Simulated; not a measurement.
AlPd (rock salt, Fm-3m), plane-wave PAW PBEsol, all energies at zero smearing, with the estimated change up to a 700 eV cutoff added, with one set of potentials and settings (totals compare only within such a set). Cell of 2 atoms (1 Pd, 1 Al): -7432.046 eV.

```json
[
 {"element": "Pd", "reference phase": "Fm-3m, 1 atoms in the cell", "E (eV/atom)": "-6906.7071"},
 {"element": "Al", "reference phase": "Fm-3m, 1 atoms in the cell", "E (eV/atom)": "-524.5512"}
]
```

Formation energy per atom, worked out: (-7432.046 − 1×(-6906.7071) − 1×(-524.5512))/2 = -0.394 eV/atom (-38 kJ per mol of atoms), at 0 K, without zero-point energy or fitted corrections.

The start of the workflow was typed in or built on a structure type; neither database checked (COD, Materials Project) lists it. Whether it is the stable phase at ambient conditions was not checked. The PBEsol relaxation kept the symmetry of its start. At this level the phase is mechanically unstable. The run is not spin-polarised. The references are the lowest solids computed at this level, not always the standard phases.

Potentials: the earlier of the program's two PAW sets. The files were generated under PBE; for other functionals the program regenerates the frozen cores, and for LDA and PBEsol the local potential too.
